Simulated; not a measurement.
TePtW5: a first pass over candidate cells

These are results of DFT PBE, scalar-relativistic, plane waves, PAW, not measurements. Each cell gets a short relaxation within its symmetry: 420 eV, a coarse mesh through Γ, smearing of 0.2 eV, at most 16 steps to 0.08 eV/Å and 0.8 GPa. No spin polarisation. Energies are free energies per atom, good to about 0.1 eV/atom between metallic cells, end volumes are rough, and groups of ends are read at 0.1 Å.

The candidates are structure types from databases with the species swapped, cells proposed by chemical analogy and random cells on Wyckoff sites, with guessed sizes.

```
 #                     made from                               sites  V start (Å³/atom)
 1         HgPd5Se cell (P4/mmm)              Te 1b; Pt 1c; W 1a, 4i               17.7
 2  proposed by analogy (P4/nmm)  Te 2c; Pt 2c; W 2c, 2c, 2c, 2c, 2c               18.1
 3  proposed by analogy (P4/mmm)              Te 1a; Pt 1b; W 4i, 1c               18.7
 4         CeIn5Ir cell (P4/mmm)              Te 1a; Pt 1b; W 4i, 1c               18.9
 5           random sites (R-3m)              Te 3a; Pt 3b; W 6c, 9e               23.4
 6         random sites (P6/mmm)              Te 1a; Pt 1b; W 2d, 3g               24.0
 7         random sites (P6/mmm)              Te 1b; Pt 1a; W 3g, 2e               20.5
 8           random sites (R-3m)              Te 3b; Pt 3a; W 6c, 9d               24.1
 9         random sites (P4/mmm)          Te 1b; Pt 1c; W 2g, 2e, 1a               21.8
10          random sites (F-43m)             Te 4d; Pt 4a; W 16e, 4b               22.5
11          MgPPt5 cell (P4/mmm)              Te 1a; Pt 1d; W 1c, 4i               17.8
12          random sites (F-43m)             Te 4c; Pt 4a; W 16e, 4b               24.0
13  proposed by analogy (P4/nmm)  Te 2c; Pt 2c; W 2c, 2c, 2c, 2c, 2c               17.9
14  proposed by analogy (P4/mmm)              Te 1b; Pt 1a; W 4i, 1c               18.6
15          random sites (P-6m2)          Te 1b; Pt 1d; W 3j, 1e, 1f               20.4
16          random sites (F-43m)             Te 4d; Pt 4a; W 16e, 4c               19.9
17          TlPPt5 cell (P4/mmm)              Te 1c; Pt 1b; W 4i, 1a               16.7
18          random sites (P-62m)              Te 1b; Pt 1a; W 3g, 2c               23.6
19         ErIn5Co cell (P4/mmm)              Te 1b; Pt 1a; W 1c, 4i               18.4
20          random sites (F-43m)             Te 4b; Pt 4c; W 4d, 16e               23.3
21         random sites (P4/mmm)          Te 1d; Pt 1a; W 2g, 2h, 1c               23.8
22         random sites (P6/mmm)              Te 1a; Pt 1b; W 3f, 2c               18.8
```

Q: Rank the ends, and say which starts fall together.

A: The lowest end has space group P4/nmm (No. 129) and 18.2 Å³/atom; only candidate 2 reaches it. The lowest start before relaxing, candidate 2, is that one. 1 other end lies within 0.1 eV/atom of it, so the top isn't resolved yet.

| # | E start (eV/atom) | E end (eV/atom) | end group | V end (Å³/atom) | finished | same end as |
| --- | --- | --- | --- | --- | --- | --- |
| 2 | 0.05 | 0.00 | P4/nmm | 18.2 | yes | - |
| 13 | 0.14 | 0.09 | P4/nmm | 17.1 | yes | - |
| 19 | 0.99 | 0.37 | P4/mmm | 18.1 | yes | - |
| 14 | 0.76 | 0.37 | P4/mmm | 18.1 | yes | 19 |
| 1 | 0.74 | 0.40 | P4/mmm | 18.2 | yes | - |
| 3 | 0.90 | 0.73 | P4/mmm | 18.0 | yes | - |
| 4 | 0.89 | 0.73 | P4/mmm | 18.0 | yes | 3 |
| 8 | 3.09 | 0.74 | R-3m | 17.9 | yes | - |
| 5 | 1.42 | 0.74 | R-3m | 17.9 | yes | 8 |
| 18 | 1.73 | 0.79 | P6/mmm | 18.0 | yes | - |
| 11 | 1.00 | 0.81 | P4/mmm | 18.0 | yes | - |
| 17 | 1.20 | 0.81 | P4/mmm | 17.9 | yes | 11 |
| 15 | 2.23 | 0.89 | P-6m2 | 18.1 | yes | - |
| 21 | 9.91 | 1.18 | P4/mmm | 19.1 | stopped early | - |
| 20 | 2.73 | 2.20 | F-43m | 26.3 | yes | - |
| 10 | 4.46 | 2.20 | F-43m | 26.2 | yes | 20 |
| 12 | 2.73 | 2.34 | F-43m | 25.9 | yes | - |
| 16 | 18.23 | 2.75 | F-43m | 27.8 | yes | - |
| 7 | 7.34 | 2.92 | P6/mmm | 34.3 | yes | - |
| 22 | 10.62 | 3.65 | P6/mmm | 38.5 | yes | - |
| 6 | 8.60 | 3.68 | P6/mmm | 38.8 | yes | - |
| 9 | 6.18 | 3.73 | P4/mmm | 30.3 | yes | - |

Energies count from the lowest end; groups are read at 0.1 Å. Cells stopped early, at the step cap or the time limit, are upper bounds. Ends are matched loosely, so a merged end can be a slightly distorted copy, and ends listed apart can be strained forms of one structure.

These runs have no spin–orbit coupling, which can matter for Pt, Te and W. The runs shown took about 25 CPU minutes on Intel(R) Xeon(R) Platinum 8375C CPU @ 2.90GHz (Ice Lake), a shared host. Some candidate types were left out of the draw beforehand, so a known form may be missing.
